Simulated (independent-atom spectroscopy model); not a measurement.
Calculated: angle-resolved photoelectron peak ratio of a uniform film on a substrate, with effective attenuation lengths from TPP-2M inelastic mean free paths (nominal band gaps) corrected for elastic scattering by the single-scattering albedo, Dirac-Hartree-Slater cross sections, magic-angle geometry in the dipole approximation. Angles are from the surface normal. Film GaN (5.58 g/cm³) on SiC (3.21 g/cm³), photon energy 1486.7 eV, peaks Ga 2p3/2 (film) and C 1s (substrate).

Attenuation lengths: 0.741 nm for the film peak in the film, 1.91 nm for the substrate peak in the film and 2.32 nm in the substrate.

Question: The model is R = R∞·[1 − exp(−d/(L_f cos θ))]/exp(−d/(L_s cos θ)), with L_f and L_s the lengths of the film and substrate peaks in the film, and R∞ = 5.715 the ratio of the two bulk signals. How thick is the film?

| emission angle (°) | film/substrate ratio |
| --- | --- |
| 0 | 6.93 |
| 10 | 7.03 |
| 20 | 7.37 |
| 30 | 8.00 |
| 40 | 9.07 |
| 45 | 9.87 |
| 50 | 10.9 |
| 55 | 12.4 |

Answer: d = 0.97 nm. At normal emission 1 − exp(−d/L_f) = 0.730 and exp(−d/L_s) = 0.602, which gives R ≈ 6.93.
